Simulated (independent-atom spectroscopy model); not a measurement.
**GdHCO₄: electron backscattering and penetration**

Material: GdHCO₄, density 5.13 g/cm³ (from a DFT-relaxed cell). Monte Carlo simulation with 6000 electron tracks, free-atom Dirac elastic cross sections and the Joy-Luo stopping power; no straggling, secondaries or channelling.

Input settings:

```yaml
task: "sem"
elements: ["Gd", "H", "C", "O"]
counts: [1, 1, 1, 4]
density: 5.13   # g/cm^3
beam_energy: [3, 7, 10]   # keV
tilt: 45   # deg
```

Beam tilt 45° from the normal.

| beam (keV) | backscatter coefficient | mean exit energy / beam energy | depth holding 99 % of tracks (nm) | median deposition depth (nm) | radius holding 90 % of exits (nm) |
| --- | --- | --- | --- | --- | --- |
| 3 | 0.38 | 0.71 | 86 | 23 | 49 |
| 7 | 0.41 | 0.74 | 310 | 86 | 180 |
| 10 | 0.42 | 0.73 | 550 | 150 | 330 |

Run: 0.59 s of CPU time on 1 thread of Intel(R) Xeon(R) Processor @ 2.60GHz (shared host), peak memory 0.87 GiB.
